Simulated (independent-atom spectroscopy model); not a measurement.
Monte Carlo simulation with 6000 electron tracks, free-atom Dirac elastic cross sections and the Joy-Luo stopping power; no straggling, secondaries or channelling. Densities come from database cells, mostly DFT-relaxed, and some compounds are hypothetical. Beam energy 2 keV, normal incidence.

| material | density (g/cm³) | backscatter coefficient | depth holding 99 % of tracks (nm) |
| --- | --- | --- | --- |
| Cu₂H₃ClO₃ | 3.45 | 0.23 | 63 |
| BaV₂Ni₃H₂O₁₀ | 4.431 | 0.26 | 52 |
| YbCoB₄ | 8.213 | 0.32 | 37 |
| Ba₄MgSi₂N₆ | 5.026 | 0.32 | 57 |
| NdCd | 7.5 | 0.40 | 44 |
| LaBr₃ | 5.074 | 0.37 | 60 |

Timing: 6 timed runs behind this (inputs of 2 to 26 atoms) took 0.85 to 1.4 s of wall time each (median 1.1 s), on one thread of Intel Xeon at 2.6 GHz (Ice Lake). The hosts were shared with other jobs.
